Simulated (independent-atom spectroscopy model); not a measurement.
# X-ray reflectivity of IrO₂ / Si

Calculated: specular X-ray reflectivity by Parratt recursion with Névot-Croce roughness and Henke factors; no beam divergence or background; θ is the grazing angle of incidence, not 2θ. Photon energy 10000 eV; layers from the top.

| layer | density (g/cm³) | thickness (nm) | roughness of its top (nm) |
| --- | --- | --- | --- |
| IrO₂ | 11.1 | 7.45 | 0.66 |
| Si | 2.33 | substrate | 0.55 |

(θ (°), log₁₀ R): (0.100, -0.02), (0.150, -0.03), (0.200, -0.07), (0.250, -0.13), (0.300, -0.23), (0.350, -0.39), (0.400, -0.65), (0.450, -1.03), (0.500, -1.57), (0.550, -2.43), (0.600, -3.22), (0.650, -2.53), (0.700, -2.31), (0.750, -2.31), (0.800, -2.43), (0.850, -2.66), (0.900, -3.02), (0.950, -3.59), (1.000, -4.85), (1.050, -4.36), (1.100, -3.81), (1.150, -3.63), (1.200, -3.62), (1.250, -3.72), (1.300, -3.93), (1.350, -4.25), (1.400, -4.78), (1.450, -5.88), (1.500, -5.79), (1.550, -5.11), (1.600, -4.89), (1.650, -4.85), (1.700, -4.93), (1.750, -5.10), (1.800, -5.38), (1.850, -5.81), (1.900, -6.45), (1.950, -6.88), (2.000, -6.44), (2.050, -6.20), (2.100, -6.13), (2.150, -6.18), (2.200, -6.33), (2.250, -6.56), (2.300, -6.89), (2.350, -7.31), (2.400, -7.67), (2.450, -7.67), (2.500, -7.54), (2.550, -7.49), (2.600, -7.53), (2.650, -7.65), (2.700, -7.85), (2.750, -8.10), (2.800, -8.41), (2.850, -8.70), (2.900, -8.86), (2.950, -8.89), (3.000, -8.91), (3.050, -8.97)

The reflectivity stays below one half from 0.35° on. Away from its ends the grid shows 5 minima deeper than 0.02 in log₁₀ R, and log₁₀ R is -9.0 at 3.05°.
